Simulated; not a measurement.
Single points with PBE, PAW, spin-restricted, at the geometries given.

Task: Which of them gave these results: no gap, pressure 9.5 GPa, largest force 0.62 eV/Å, largest positive Bader charge +0.82 e?
A.
Sb (420 eV, 4×4×4 mesh on the cell that ran, as a rule the primitive one, fermi-dirac 0.1 eV)
```cif
data_structure
_symmetry_space_group_name_H-M 'P 1'
_symmetry_Int_Tables_number 1
_cell_length_a 5.3475
_cell_length_b 5.1650
_cell_length_c 5.1433
_cell_angle_alpha 87.184
_cell_angle_beta 110.870
_cell_angle_gamma 93.393
_cell_volume 132.45
loop_
_atom_site_label
_atom_site_type_symbol
_atom_site_fract_x
_atom_site_fract_y
_atom_site_fract_z
_atom_site_occupancy
Sb1 Sb 0.46293 0.08781 0.17114 1
Sb2 Sb 0.51208 0.42865 0.66293 1
Sb3 Sb 0.82344 0.61990 0.29028 1
Sb4 Sb 0.13493 0.58837 0.92834 1
```
B.
Li2P (420 eV, 6×6×6 mesh on the cell that ran, as a rule the primitive one, fermi-dirac 0.1 eV)
```
CELL_PARAMETERS angstrom
0.00154 2.83520 2.71382
2.81587 -0.03607 2.75144
2.70894 2.76588 0.07086
ATOMIC_POSITIONS crystal
P 0.01815 0.00238 0.99981
Li 0.26187 0.23046 0.27100
Li 0.74113 0.74068 0.74591
```
C.
BeBr2 (420 eV, 5×5×5 mesh on the cell that ran, as a rule the primitive one, fermi-dirac 0.1 eV)
```cif
data_structure
_symmetry_space_group_name_H-M 'Ibam'
_symmetry_Int_Tables_number 72
_cell_length_a 5.5301
_cell_length_b 10.3324
_cell_length_c 5.5043
_cell_angle_alpha 90.000
_cell_angle_beta 90.000
_cell_angle_gamma 90.000
_cell_volume 314.51
loop_
_atom_site_label
_atom_site_type_symbol
_atom_site_symmetry_multiplicity
_atom_site_Wyckoff_symbol
_atom_site_fract_x
_atom_site_fract_y
_atom_site_fract_z
_atom_site_occupancy
Br1 Br 8 j 0.21420 0.11501 0.50000 1
Be1 Be 4 a 0.00000 0.00000 0.75000 1
```

Result: B. The others gave BeBr2: gap 5.43 eV, 2.3 GPa; Sb: no gap, 2.7 GPa.

Origins: BeBr2, a database entry at a rescaled volume; Sb, a disordered cell; Li2P, a cell with some sites substituted. Caveats for one or more cells: the k mesh is coarse if the cell is a metal; many states at the Fermi level without spin polarisation, so a magnetic state may lie lower.

Run times: 3 timed runs behind this (inputs of 3 to 6 atoms) took 23 to 58 s of wall time each, on 1 to 2 threads (processor not recorded). The program was a development build.
